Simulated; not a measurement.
**Two-dimensional RuCl3, first-principles data**

RuCl3:
```
CELL_PARAMETERS angstrom
      5.93610     0.00000     0.00000
     -2.96805     5.14081     0.00000
      0.00000     0.00000    32.00000
ATOMIC_POSITIONS crystal
  Ru 0.33333 0.66667 0.50000
  Ru 0.66667 0.33333 0.50000
  Cl 0.65587 0.65587 0.54195
  Cl 0.34413 0.34413 0.45805
  Cl 0.65587 0.00000 0.45805
  Cl 0.00000 0.34413 0.54195
  Cl 0.00000 0.65587 0.45805
  Cl 0.34413 0.00000 0.54195
```
The run is spin-polarised; directions of the spins, atom by atom: ↑ ↑ 0 0 0 0 0 0.
Free-standing layer in the xy plane with vacuum along z and no interaction between images.

Method: r²SCAN+D4 (plane waves, PAW). Lattice and atoms are relaxed at this level; other levels are named.

### Structure

```json
{
 "In-plane lattice": "a = 5.936 Å",
 "distance_between_the_outermost_nuclei": "2.68 Å"
}
```

### Electronic structure

```json
{
 "electronic_character": "metallic",
 "work_function": "6.11 eV"
}
```

### Magnetism

```json
{
 "magnetic_order": "ferromagnetic",
 "net_moment": "0.25 μB per atom"
}
```

Space group P-31m (honeycomb of octahedra). The layer was cut from a bulk entry of the Materials Project (measured or hypothetical); whether that bulk phase is the ambient one, and whether the layer has been isolated, was not checked. The r²SCAN+D4 relaxation kept the symmetry of its start; its stability against distortions is not shown here. Spin order of the final state: ferromagnetic, chosen from 2 collinear starts compared on coarse meshes (ties went to the first, and starts can fall back to one state), not a proven ground state. Other orbital occupations within this spin state were not tried. Neither a Hubbard U nor spin–orbit coupling is applied. Honeycomb RuCl3 is known as a spin–orbit-assisted Mott insulator, so the metallic character found here is a miss of this level, and the work function and moment belong to that metallic state.

Potentials: the later of the program's two PAW sets.
